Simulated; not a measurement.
PtS in space group P4_2/mmc (No. 131; Pt on 2c, S on 2e), the unnamed program at the PBE level (PAW), all energies at zero smearing, with the estimated change up to a 700 eV cutoff added, with one set of potentials and settings (totals compare only within such a set). Cell of 4 atoms (2 Pt, 2 S): -26855.291 eV.

```csv
element,reference phase,E (eV/atom)
Pt,"Fm-3m, 1 atoms in the cell",-12524.7059
S,"Fddd, 32 atoms in the cell",-902.0602
```

Formation energy per atom, worked out: (-26855.291 − 2×(-12524.7059) − 2×(-902.0602))/4 = -0.440 eV/atom (-42 kJ per mol of atoms), at 0 K, without zero-point energy or fitted corrections.

The workflow started from a Materials Project entry (that database holds measured and hypothetical structures alike); the Crystallography Open Database files this formula in space group No. 131, but the cells were not matched. Its standing as an ambient phase is unchecked. The cell was relaxed with PBE under the symmetry of its start; its stability against distortions is not shown here. The run is not spin-polarised. The references are the lowest solids computed at this level, not always the standard phases. Spin–orbit coupling is left out wherever it is not named.

Potentials: the earlier of the program's two PAW sets.
